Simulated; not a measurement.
Geometry optimisation: input, command and trajectory.

```yaml
crystal:
  lattice:
    - [4.4414516581, 0.0, 0.0]
    - [-2.220725829, 3.8464099655, 0.0]
    - [0.0, 0.0, 6.3449314722]
  atoms:
    - { symbol: Rb, position: [0.0, 0.0, 0.0] }
    - { symbol: Rb, position: [0.0, 0.0, 0.5] }
    - { symbol: Ge, position: [0.3333333333, 0.6666666667, 0.25] }
    - { symbol: Ge, position: [0.6666666667, 0.3333333333, 0.75] }
basis:
  ecutwfc: 420
kpoints:
  mp_grid: { grid: [6, 6, 4] }
hamiltonian:
  xc: pbe
scf:
  occupations: { method: gaussian, width: 0.1 }
  lower_state_search: "off"
output:
  forces: true
  stress: true
  eigenvalues: true
relax:
  adjacent_minimum: "off"
  f_tol: 0.04
  max_steps: 70
  cell: { stress_tol: 0.4 }
```

```bash
dft run input.yaml --threads 1 --pin off --max-ram 2560MiB --backend cpu --events-out ev --progress --plain --runs-dir out
```

Method: DFT PBE, scalar-relativistic, plane waves, PAW.

Of 9 frames 9 are shown, positions in Å and forces in eV/Å; the SCF threshold varies from step to step. Steps run on the plane waves of an earlier cell, with a Pulay correction in the pressure. The basis is chosen afresh for the last frame, the zero of the energies, and at times for earlier ones too; energy and pressure step there, also at an unchanged geometry. 

```xyz
4
Lattice="4.4415 0.0000 0.0000 -2.2207 3.8464 0.0000 0.0000 0.0000 6.3449" Properties=species:S:1:pos:R:3:forces:R:3 pbc="T T T" step=1 free_energy_over_end_meV_per_atom=488.55 pressure_GPa=12.91
Rb    0.0000    0.0000    0.0000    0.0000    0.0000    0.0000
Rb    0.0000    0.0000    3.1725    0.0000    0.0000    0.0000
Ge    0.0000    2.5643    1.5862    0.0000    0.0000    0.0000
Ge    2.2207    1.2821    4.7587    0.0000    0.0000    0.0000
4
Lattice="4.6526 0.0000 0.0000 -2.3263 4.0293 0.0000 0.0000 0.0000 6.5405" Properties=species:S:1:pos:R:3:forces:R:3 pbc="T T T" step=2 free_energy_over_end_meV_per_atom=258.20 pressure_GPa=7.65
Rb    0.0000    0.0000    0.0000    0.0000    0.0000    0.0000
Rb    0.0000    0.0000    3.2703    0.0000    0.0000    0.0000
Ge    0.0000    2.6862    1.6351    0.0000    0.0000    0.0000
Ge    2.3263    1.3431    4.9054    0.0000    0.0000    0.0000
4
Lattice="4.8729 0.0000 0.0000 -2.4365 4.2201 0.0000 0.0000 0.0000 6.6952" Properties=species:S:1:pos:R:3:forces:R:3 pbc="T T T" step=3 free_energy_over_end_meV_per_atom=115.60 pressure_GPa=4.01
Rb    0.0000    0.0000    0.0000    0.0000    0.0000    0.0000
Rb    0.0000    0.0000    3.3476    0.0000    0.0000    0.0000
Ge    0.0000    2.8134    1.6738    0.0000    0.0000    0.0000
Ge    2.4365    1.4067    5.0214    0.0000    0.0000    0.0000
4
Lattice="5.0899 0.0000 0.0000 -2.5449 4.4080 0.0000 0.0000 0.0000 6.8155" Properties=species:S:1:pos:R:3:forces:R:3 pbc="T T T" step=4 free_energy_over_end_meV_per_atom=47.91 pressure_GPa=1.32
Rb    0.0000    0.0000    0.0000    0.0000    0.0000    0.0000
Rb    0.0000    0.0000    3.4077    0.0000    0.0000    0.0000
Ge    0.0000    2.9386    1.7039    0.0000    0.0000    0.0000
Ge    2.5449    1.4693    5.1116    0.0000    0.0000    0.0000
4
Lattice="5.2122 0.0000 0.0000 -2.6061 4.5139 0.0000 0.0000 0.0000 6.8674" Properties=species:S:1:pos:R:3:forces:R:3 pbc="T T T" step=5 free_energy_over_end_meV_per_atom=38.51 pressure_GPa=-0.06
Rb    0.0000    0.0000    0.0000    0.0000    0.0000    0.0000
Rb    0.0000    0.0000    3.4337    0.0000    0.0000    0.0000
Ge    0.0000    3.0093    1.7169    0.0000    0.0000    0.0000
Ge    2.6061    1.5046    5.1506    0.0000    0.0000    0.0000
4
Lattice="5.2122 0.0000 0.0000 -2.6061 4.5139 0.0000 0.0000 0.0000 6.8674" Properties=species:S:1:pos:R:3:forces:R:3 pbc="T T T" step=6 free_energy_over_end_meV_per_atom=12.48 pressure_GPa=1.06
Rb    0.0000    0.0000    0.0000    0.0000    0.0000    0.0000
Rb    0.0000    0.0000    3.4337    0.0000    0.0000    0.0000
Ge    0.0000    3.0093    1.7169    0.0000    0.0000    0.0000
Ge    2.6061    1.5046    5.1506    0.0000    0.0000    0.0000
4
Lattice="5.3114 0.0000 0.0000 -2.6557 4.5998 0.0000 0.0000 0.0000 6.9026" Properties=species:S:1:pos:R:3:forces:R:3 pbc="T T T" step=7 free_energy_over_end_meV_per_atom=2.95 pressure_GPa=0.47
Rb    0.0000    0.0000    0.0000    0.0000    0.0000    0.0000
Rb    0.0000    0.0000    3.4513    0.0000    0.0000    0.0000
Ge    0.0000    3.0666    1.7256    0.0000    0.0000    0.0000
Ge    2.6557    1.5333    5.1769    0.0000    0.0000    0.0000
4
Lattice="5.3981 0.0000 0.0000 -2.6991 4.6749 0.0000 0.0000 0.0000 6.9293" Properties=species:S:1:pos:R:3:forces:R:3 pbc="T T T" step=8 free_energy_over_end_meV_per_atom=0.18 pressure_GPa=0.05
Rb    0.0000    0.0000    0.0000    0.0000    0.0000    0.0000
Rb    0.0000    0.0000    3.4647    0.0000    0.0000    0.0000
Ge    0.0000    3.1166    1.7323    0.0000    0.0000    0.0000
Ge    2.6991    1.5583    5.1970    0.0000    0.0000    0.0000
4
Lattice="5.3981 0.0000 0.0000 -2.6991 4.6749 0.0000 0.0000 0.0000 6.9293" Properties=species:S:1:pos:R:3:forces:R:3 pbc="T T T" step=9 free_energy_over_end_meV_per_atom=0.00 pressure_GPa=0.04
Rb    0.0000    0.0000    0.0000    0.0000    0.0000    0.0000
Rb    0.0000    0.0000    3.4647    0.0000    0.0000    0.0000
Ge    0.0000    3.1166    1.7323    0.0000    0.0000    0.0000
Ge    2.6991    1.5583    5.1970    0.0000    0.0000    0.0000
```

The start puts this composition into another compound's structure type, which needn't suit it. The cell swells from 27.1 to 43.7 Å³ an atom, so the end can be far from any stable crystal. At the end the space group is P6_3/mmc (tolerance 0.05 Å).

The run took 40 s on 1 thread of Intel(R) Xeon(R) Platinum 8375C CPU @ 2.90GHz (Ice Lake) (shared host), peak memory 0.49 GiB.

The k mesh is coarse.